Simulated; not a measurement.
ZnS (wurtzite, P6_3mc) at seven volumes, DFT-PBEsol with PAW potentials, shape and atoms relaxed at each. One row is withheld.

| V (Å³/atom) | P (GPa) | gap on the k-mesh (eV) |
|---|---|---|
| 17.496 | 9.12 | 2.56 |
| 18.073 | 5.57 | 2.42 |
| 18.650 | ? | ? |
| 19.226 | 0.01 | 2.15 |
| 19.803 | -2.17 | 2.02 |
| 20.380 | -4.01 | 1.90 |
| 20.957 | -5.58 | 1.78 |

Fit the shown pressures and predict the withheld one.

Third-order Birch–Murnaghan: P = (3/2)B₀(x^(7/2) − x^(5/2))[1 + (3/4)(B′ − 4)(x − 1)] with x = (V₀/V)^(2/3). Least squares on the six rows gives V₀ = 19.228 Å³/atom, B₀ = 78.37 GPa, B′ = 4.43. At V = 18.650, x = 1.0206 and P = 2.56 GPa. The run itself gave 2.57 GPa.

Do the same for the gap.

A parabola in y = ln(V/V₀) gives E_g = 2.15 + (-4.3)y + (0)y² eV; at y = -0.0305 that is 2.28 eV. The run gave 2.29 eV.

The cell was relaxed with PBEsol under the symmetry of its start.

Potentials: the earlier of the program's two PAW sets. The files were generated under PBE; for other functionals the program regenerates the frozen cores, and for LDA and PBEsol the local potential too.
